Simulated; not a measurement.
A starting guess for Bi:

```
CELL_PARAMETERS angstrom
      2.27160     1.31151     3.96008
     -2.27160     1.31151     3.96008
      0.00000    -2.62302     3.96008
ATOMIC_POSITIONS crystal
  Bi 0.23700 0.23700 0.23700
  Bi 0.76300 0.76300 0.76300
```

Task: What pressure and largest force component does the unnamed program at the r²SCAN+D4 level (PAW) find here?

Result: -0.5 GPa and 0.31 eV/Å.

Task: Cell and atoms are relaxed under the start's symmetry. What changes?

Result: The volume grows by 1.2 % and the energy changes by -7 meV/atom; space group R-3m. Structure at the end of this first relaxation, on a coarse k-mesh:
```
CELL_PARAMETERS angstrom
      2.26336     1.30675     4.03845
     -2.26336     1.30675     4.03845
      0.00000    -2.61351     4.03845
ATOMIC_POSITIONS crystal
  Bi 0.23297 0.23297 0.23297
  Bi 0.76703 0.76703 0.76703
```

The cell was relaxed with r²SCAN+D4 under the symmetry of its start. The pairwise dispersion correction was not fitted to metals. Scalar-relativistic: spin–orbit coupling is off unless named, which matters more the heavier the elements.

Potentials: the earlier of the program's two PAW sets. The files were generated under PBE; for other functionals the program regenerates the frozen cores, and for LDA and PBEsol the local potential too.
